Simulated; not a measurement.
The relaxed structure here is a generated cell of Zr: the first start was made by placing the elements on the sites of a structure type, and the end was not matched to a known phase here, so it may be hypothetical. Known forms of Zr include space group No. 194.

One stationary structure of Zr. Space group I-43d (No. 220), AFLOW prototype A_cI16_220_c (as in Li). These are r2SCAN (plane waves to 500 eV, PAW, scalar-relativistic) values and carry that method's errors.

```xyz
8
Lattice="-3.5967 3.5967 3.5967 3.5967 -3.5967 3.5967 3.5967 3.5967 -3.5967" Properties=species:S:1:pos:R:3 pbc="T T T"
Zr     1.6540     1.6540     1.6540
Zr    -1.6540     1.9427     1.6540
Zr     1.9427     1.6540    -1.6540
Zr     1.6540    -1.6540     1.9427
Zr     3.4524     3.4524     3.4524
Zr     0.1443     3.7410    -0.1443
Zr     3.7410    -0.1443     0.1443
Zr    -0.1443     0.1443     3.7410
```

```yaml
volume_per_atom: 23.26 Å³
density: 6.51 g/cm³
band_gap: zero (metallic)
Density of states at the Fermi level: about 1.3 states/eV/atom (0.05 eV Fermi–Dirac broadening, 9×9×9 k-mesh)
shortest_distances: Zr–Zr 3.11 Å
k-mesh: 9×9×9
```

No spin polarisation in the result.

The run could not lose the symmetry of its start: the end is stationary, and may be a saddle point rather than a minimum.
